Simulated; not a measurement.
The relaxed structure here is a generated cell of Mg2Ge: the first start was made by a random draw of sites in a space group, and the end was not matched to a known phase here, so it may be hypothetical.

A relaxed structure of Mg2Ge. Space group P4/mmm (No. 123). Level of theory: PBEsol (plane waves to 420 eV, PAW, scalar-relativistic).

```xyz
9
Lattice="7.2436 0.0000 0.0000 0.0000 7.2436 0.0000 0.0000 0.0000 7.0735" Properties=species:S:1:pos:R:3 pbc="T T T"
Ge     3.6218     3.6218     2.3301
Ge     3.6218     3.6218     4.7434
Ge     0.0000     0.0000     0.0000
Mg     1.9239     1.9239     3.5367
Mg     5.3197     5.3197     3.5367
Mg     1.9239     5.3197     3.5367
Mg     5.3197     1.9239     3.5367
Mg     3.6218     3.6218     0.0000
Mg     0.0000     0.0000     3.5367
```

- Volume per atom: 41.24 Å³
- Density: 1.63 g/cm³
- Band gap: zero (metallic)
- Density of states at the Fermi level: about 0.70 states/eV/atom (0.05 eV Fermi–Dirac broadening, 7×7×7 k-mesh)
- Shortest distances: Ge–Mg 2.33 Å; Ge–Ge 2.41 Å; Mg–Mg 2.72 Å
- k-mesh: 7×7×7

Band energies at high-symmetry points (eV from the Fermi level; labels of this space group; no spin-orbit coupling), from −5 eV up to 2.7 eV:

| point | energies |
|---|---|
| Γ | -3.89 -3.60 -3.60 -3.41 -1.01 -0.73 -0.73 -0.30 -0.21 -0.21 0.60 0.60 0.85 1.03 |
| X | -4.17 -3.89 -3.49 -2.33 -1.97 -1.33 -1.18 -0.16 0.02 0.33 0.58 1.38 1.53 2.04 2.26 2.43 |
| M | -3.89 -3.89 -3.87 -3.16 -0.97 -0.72 -0.72 -0.38 -0.38 0.33 0.33 0.45 2.18 2.51 |
| Z | -3.78 -3.52 -3.52 -2.56 -0.89 -0.89 -0.38 -0.38 -0.23 0.03 0.17 0.28 0.28 1.10 1.14 1.57 |
| R | -4.31 -3.42 -2.59 -2.56 -1.79 -1.06 -0.92 -0.66 -0.44 -0.12 0.26 0.70 1.52 1.58 2.11 |
| A | -3.81 -3.81 -3.59 -2.55 -1.17 -1.17 -0.44 -0.44 0.08 0.37 0.37 0.54 0.66 1.55 2.24 |

The run was done without spin polarisation, so a magnetic state was not tested.

The run could not lower the symmetry of its start; a shaken copy of this end point relaxes with PBEsol to Fm-3m (No. 225), 1.18 eV/atom lower.
